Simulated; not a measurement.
The calculation used DFT PBE, scalar-relativistic, plane waves, PAW, and for the lanthanide a 4f-in-core norm-conserving potential. All cells share a 690 eV cutoff and Γ-centred k meshes spaced about 0.3 Å⁻¹ or finer (0.25 for metals, 2π included). No spin polarisation in the final relaxations.

These are static total energies at zero pressure. All come from trial cells, and lower structures may exist.

Task: Order these relaxed structures of TbSb by energy, lowest first, with the energy over the lowest of them.
A.

```
CELL_PARAMETERS angstrom
2.06513 -5.87161 0.00000
2.06513 5.87161 0.00000
0.00000 0.00000 4.71004
ATOMIC_POSITIONS crystal
Tb 0.37708 0.62292 0.25000
Tb 0.62292 0.37708 0.75000
Sb 0.11467 0.88533 0.25000
Sb 0.88533 0.11467 0.75000
```

B.

```
CELL_PARAMETERS angstrom
0.00000 3.10717 3.10717
3.10717 0.00000 3.10717
3.10717 3.10717 0.00000
ATOMIC_POSITIONS crystal
Tb 0.50000 0.50000 0.50000
Sb 0.00000 0.00000 0.00000
```

C.

```
CELL_PARAMETERS angstrom
4.44567 0.00000 0.00000
-2.22284 3.85006 0.00000
0.00000 0.00000 6.97350
ATOMIC_POSITIONS crystal
Tb 0.66667 0.33333 0.25000
Tb 0.33333 0.66667 0.75000
Sb 0.00000 0.00000 0.00000
Sb 0.00000 0.00000 0.50000
```

Result: B (0 meV/atom), C (146 meV/atom), A (161 meV/atom). Forms: B rock salt type, Fm-3m; C anti-nickel arsenide type, P6_3/mmc; A Cmcm. Counting Sb atoms around Tb (those within 1.25 times the shortest such distance or 1.15 times the sum of covalent radii, 1.27 where that leaves under three; a plus sign parts nearer from farther groups): B has Tb 6; C has Tb 6; A has Tb 5+2.

Spin–orbit coupling, which can matter for Sb, is left out. With atoms moved at random, Fm-3m came back. Without a clear test, and held by symmetry: P6_3/mmc and Cmcm. The Fm-3m cell has the structure into which a cell as deposited in COD relaxes. Some candidate types were left out of the draw beforehand, so a known form may be missing.

The lanthanide is trivalent by construction, without f bands, f moments or other valences.

Time and hardware: 8 of the runs behind this (PBE cell relaxation; inputs of 2 to 4 atoms) took 31 s to 5.6 min of wall time each (median 79 s), on one thread of Arm Neoverse V2. Launch command: `dft run input.yaml --threads 1 --pin off --max-ram 2816MiB --backend cpu --events-out ev --progress --plain --runs-dir out`. The hosts were shared with other jobs. The program was a development build.
